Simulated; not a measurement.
# CmTe, relaxed from a CuPt-type start to space group Fm-3m (read at 0.02 Å)

Computed with an electronic-structure code (plane waves, PAW, 420 eV cutoff): PBE+U (U_eff = 4 eV on Cm 5f), scalar-relativistic, collinear spin, Γ-centred 8×8×8 mesh, 0.05 eV Gaussian smearing. The datasets are the program's generated set soft_2.

```xyz
2
Lattice="2.2267 1.2856 3.6311 -2.2267 1.2856 3.6311 0.0000 -2.5712 3.6311" Properties=species:S:1:pos:R:3 pbc="T T T"
Cm    0.0000    0.0000    5.4467
Te    0.0000    0.0000    0.0000
```

This is a trial structure: such lanthanide and actinide compounds mostly take the rock-salt structure.

The geometry is fixed. Moments are started on Cm in several ways. q is the propagation vector of an order in a doubled cell, in units of this cell's reciprocal vectors; doubled cells take an equivalent mesh or are counted from a ferromagnetic run in the same cell, unless said otherwise. Energies count from the first row, the state in which the cell was relaxed.

The starts:
- ferromagnetic
- no spin polarisation
- antiparallel, q = (0, 0, 1/2)
- antiparallel, q = (0, 1/2, 1/2)
- antiparallel, q = (1/2, 1/2, 1/2)

(1) Which start ends lowest?

Answer:

(1) Lowest, alike within 0.5 meV/atom: antiparallel, q = (0, 0, 1/2); antiparallel, q = (1/2, 1/2, 1/2).

| start | largest typed moment (μB) | ΔE (meV/atom) | gap on the mesh (eV) | P (GPa) | final spin moments (μB) |
| --- | --- | --- | --- | --- | --- |
| ferromagnetic | 7.67* | 0.0 | metal | 0.0 | Cm 6.98; Te -0.05 |
| no spin polarisation | 0.00 | 2656.3 | metal | 4.0 | none |
| antiparallel, q = (0, 0, 1/2) | 7.00* | -27.2 | metal | -0.1 | Cm 7.02, -7.02 |
| antiparallel, q = (0, 1/2, 1/2) | 7.00* | -4.7 | metal | 0.0 | Cm 6.96, -6.96 |
| antiparallel, q = (1/2, 1/2, 1/2) | 7.00* | -27.2 | metal | -0.1 | Cm 7.02, -7.02 |

A star marks runs that didn't start from the typed moments alone: they went on from the state of an earlier run.

The program warned that a state may lie lower still than the lowest row, perhaps of another order.

The row without spin polarisation prices the pairing of the open shell's electrons, in one of several fillings that the shell can take under U, not a magnetic ordering energy.

Only orders that fit these small cells were tried, so the real crystal's order may be another.

Spin–orbit coupling, which matters for such heavy elements, is left out. Site moments are of spin, integrated over atomic spheres.

A lower state of the open shells can't be excluded.

Timing: 7 of the runs behind this (inputs of 2 to 4 atoms) took 10 to 93 s of wall time each (median 23 s), on 2 threads (processor not recorded). For example: PBE+U fixed-volume relaxation (2 atoms), 22 s; PBE+U single point (5 runs, 2 to 4 atoms), 10 to 49 s each. Each time covers all that its run computed. The program was a development build.
